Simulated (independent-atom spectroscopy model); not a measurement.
Simulated ion backscattering from a thin film (Rutherford cross sections with L'Ecuyer screening, mean atomic weights, no energy loss or resonances); ideal resolution, and atoms about as light as the ion give no peak. Conditions: 1.5 MeV ⁴He ions, scattering angle 165°.

Task: Which composition gives this spectrum?

```
energy (keV)  relative intensity
         384                 1.0
        1232                21.9
        1341               100.0
```

In this model the signal per atom, relative to the largest, is 0.00866 for the peak at 384, 0.366 for the peak at 1232, 1.00 for the peak at 1341.

A. Ce₁₀C₅Br
B. Ce₄C₂Br₅
C. Ce₄C₄Br₃
D. Ce₅C₆Br₃

Result: D. Assignments: 384 C, 1232 Br, 1341 Ce. Intensity over signal per atom gives C 1.0/0.00866 ≈ 120, Br 21.9/0.366 ≈ 60, Ce 100.0/1.00 ≈ 100, in the ratio 6 : 3 : 5.
